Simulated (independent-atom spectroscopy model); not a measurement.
Calculated for a thin film: kinematic factor at the mean atomic weight, Rutherford cross section in the laboratory frame with L'Ecuyer screening, area = atoms × cross section. Energy loss, isotope splitting and nuclear resonances are left out, resolution is ideal, and atoms about as light as the ion give no peak. Conditions: 2.3 MeV ⁴He ions, scattering angle 170°.

Q: Which composition gives this spectrum?

```
energy (keV)  relative intensity
        1831                20.8
        1981                45.9
        2092               100.0
```

In this model the signal per atom, relative to the largest, is 0.208 for the peak at 1831, 0.459 for the peak at 1981, 1.00 for the peak at 2092.

A. Er₆Ga₁₇Pd₅
B. Er₄Ga₁₂Pd
C. ErGa₂Pd
D. ErGaPd

A: D. Assignments: 1831 Ga, 1981 Pd, 2092 Er. Intensity over signal per atom gives Ga 20.8/0.208 ≈ 100, Pd 45.9/0.459 ≈ 100, Er 100.0/1.00 ≈ 100, in the ratio 1 : 1 : 1.
